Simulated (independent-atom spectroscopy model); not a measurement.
Calculated: angle-resolved photoelectron peak ratio of a uniform film on a substrate, with effective attenuation lengths from TPP-2M inelastic mean free paths (nominal band gaps) corrected for elastic scattering by the single-scattering albedo, Dirac-Hartree-Slater cross sections, magic-angle geometry in the dipole approximation. Angles are from the surface normal. Film CuO (6.07 g/cm³) on SiO₂ (2.2 g/cm³), photon energy 9251.7 eV, peaks Cu 1s (film) and Si 1s (substrate).

Attenuation lengths: 0.566 nm for the film peak in the film, 8.99 nm for the substrate peak in the film and 15.2 nm in the substrate.

Q: The model is R = R∞·[1 − exp(−d/(L_f cos θ))]/exp(−d/(L_s cos θ)), with L_f and L_s the lengths of the film and substrate peaks in the film, and R∞ = 1.043 the ratio of the two bulk signals. How thick is the film?

| emission angle (°) | film/substrate ratio |
| --- | --- |
| 0 | 0.933 |
| 10 | 0.940 |
| 20 | 0.962 |
| 30 | 0.999 |
| 40 | 1.05 |
| 45 | 1.09 |
| 50 | 1.13 |
| 55 | 1.18 |

A: d = 0.93 nm. At normal emission 1 − exp(−d/L_f) = 0.807 and exp(−d/L_s) = 0.902, which gives R ≈ 0.933.
